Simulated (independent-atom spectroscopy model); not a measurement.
**X-ray reflectivity of GaP / Si**

Model calculation of the specular X-ray reflectivity by Parratt recursion with Névot-Croce roughness and Henke factors; no beam divergence or background; θ is the grazing angle of incidence, not 2θ. Photon energy 6930.3 eV; layers from the top.

```
layer  density (g/cm³)  thickness (nm)  roughness of its top (nm)
  GaP             4.01            46.4                       0.13
   Si             2.33       substrate                        0.4
```

| θ (°) | log₁₀ R |
| --- | --- |
| 0.07 | -0.01 |
| 0.09 | -0.01 |
| 0.11 | -0.01 |
| 0.13 | -0.01 |
| 0.15 | -0.02 |
| 0.17 | -0.02 |
| 0.19 | -0.02 |
| 0.21 | -0.03 |
| 0.23 | -0.03 |
| 0.25 | -0.04 |
| 0.27 | -0.05 |
| 0.29 | -0.07 |
| 0.31 | -0.11 |
| 0.33 | -0.43 |
| 0.35 | -0.68 |
| 0.37 | -0.84 |
| 0.39 | -1.42 |
| 0.41 | -1.15 |
| 0.43 | -1.20 |
| 0.45 | -1.66 |
| 0.47 | -1.82 |
| 0.49 | -1.56 |
| 0.51 | -1.61 |
| 0.53 | -1.97 |
| 0.55 | -2.27 |
| 0.57 | -1.99 |
| 0.59 | -1.89 |
| 0.61 | -2.08 |
| 0.63 | -2.49 |
| 0.65 | -2.51 |
| 0.67 | -2.25 |
| 0.69 | -2.21 |
| 0.71 | -2.43 |
| 0.73 | -2.82 |
| 0.75 | -2.76 |
| 0.77 | -2.51 |
| 0.79 | -2.48 |
| 0.81 | -2.69 |
| 0.83 | -3.05 |
| 0.85 | -3.01 |

The reflectivity stays below one half from 0.33° on. Away from its ends the grid shows 6 minima deeper than 0.02 in log₁₀ R, and log₁₀ R is -3.0 at 0.85°.
